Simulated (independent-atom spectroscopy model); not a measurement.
X-ray fluorescence of Cs₂KScF₆

Material: Cs₂KScF₆, density 3.794 g/cm³ (from a DFT-relaxed cell). Calculated with the Sherman equation for a thick sample under monochromatic light: primary fluorescence only, ideal detector. Only a fixed set of main lines is modelled (Kα, Kβ; from Sc Lℓ, Lη, Lα, Lβ1-4,6,15, Lγ1-3; from Gd Mα and Mβ, which are rough), and Siegbahn partners within 80 eV are merged at their weighted mean. Lines under 1 keV or 0.3 % are left out.

Conditions: 30 keV photons, incidence 45°, take-off 45° from the surface.

| energy (keV) | assignment | relative intensity | depth (μm) |
| --- | --- | --- | --- |
| 3.313 | K Kα1,2 | 13.6 | 4.0 |
| 3.590 | K Kβ1,3 | 1.9 | 4.9 |
| 3.795 | Cs Lℓ | 2.8 | 4.5 |
| 4.089 | Sc Kα1,2 | 38.0 | 5.5 |
| 4.142 | Cs Lη | 1.6 | 5.7 |
| 4.285 | Cs Lα1,2 | 100.0 | 6.2 |
| 4.460 | Sc Kβ1,3 | 6.1 | 6.8 |
| 4.620 | Cs Lβ1 | 58.5 | 5.9 |
| 4.690 | Cs Lβ3,4 | 51.3 | 6.1 |
| 4.781 | Cs Lβ6 | 0.89 | 6.4 |
| 4.935 | Cs Lβ2,15 | 17.2 | 7.0 |
| 5.281 | Cs Lγ1 | 6.4 | 4.2 |
| 5.549 | Cs Lγ2,3 | 6.9 | 3.7 |

The depth is the 1/e sampling depth of each line in this geometry.

No peak is listed for F: its lines are not excited, lie outside the range or fall under the cut.
